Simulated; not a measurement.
Total density of states per atom from PBEsol (plane waves, PAW), in 0.25 eV bins, energy from the valence-band maximum:

```
E (eV) | states/eV/atom
    -7.85 |  0.00
    -7.60 |  0.00
    -7.35 |  0.00
    -7.10 |  0.00
    -6.85 |  0.00
    -6.60 |  0.00
    -6.35 |  0.00
    -6.10 |  0.00
    -5.85 |  0.00
    -5.60 |  0.00
    -5.35 |  0.00
    -5.10 |  0.00
    -4.85 |  0.01
    -4.60 | ########## 0.47
    -4.35 | ############ 0.53
    -4.10 | ############################ 1.24
    -3.85 | ############# 0.57
    -3.60 | ######### 0.38
    -3.35 | ##################### 0.94
    -3.10 | ########################## 1.17
    -2.85 | ################# 0.75
    -2.60 | ############################ 1.23
    -2.35 | ################### 0.83
    -2.10 | ###################### 0.96
    -1.85 | ############################## 1.34
    -1.60 | ############################# 1.31
    -1.35 | ############ 0.54
    -1.10 | ####################### 1.03
    -0.85 | ##################### 0.94
    -0.60 | ########################### 1.19
    -0.35 | ########## 0.43
    -0.10 | ### 0.12
     0.15 |  0.00
     0.40 | # 0.07
     0.65 | #### 0.19
     0.90 | ###### 0.26
     1.15 | ###### 0.27
     1.40 | ###### 0.27
     1.65 | ###### 0.25
     1.90 | ##### 0.24
     2.15 | ##### 0.22
     2.40 | ######### 0.41
     2.65 | ########### 0.49
     2.90 | ############ 0.52
     3.15 | ############## 0.61
     3.40 | ############ 0.56
     3.65 | ######### 0.39
     3.90 | ######### 0.42
     4.15 | ################## 0.80
     4.40 | ############### 0.66
     4.65 | ################## 0.79
     4.90 | ################# 0.75
     5.15 | ####################### 1.01
```

Task: Pick the material that matches.
A. KLuS2, R-3m (Lu on 3b, K on 3a, S on 6c)
B. KI, rock salt
C. K2Te2Pd, Immm (K on 4j, Te on 4h, Pd on 2a)
D. Rb2Te, anti-fluorite

Result: C, K2Te2Pd, Immm (K on 4j, Te on 4h, Pd on 2a). Top 1 eV of the valence band: Te 5p 71 %, Pd 4d 24 %. Bottom 1 eV of the conduction band: Te 5p 57 %, Pd 4d 26 %, Te 5s 7 %, outside the projected shells 6 %. Projections are on Löwdin-orthogonalised atomic valence shells; empty p or d shells of many metals are not among them.

The first step of the workflow began from a Materials Project structure, measured or hypothetical; the Crystallography Open Database copy checked does not list it. Its standing as an ambient phase is unchecked. The cell was relaxed with PBEsol under the symmetry of its start; its stability against distortions is not shown here. No spin polarisation was allowed. Spin–orbit coupling is left out wherever it is not named.

Potentials: the later of the program's two PAW sets.
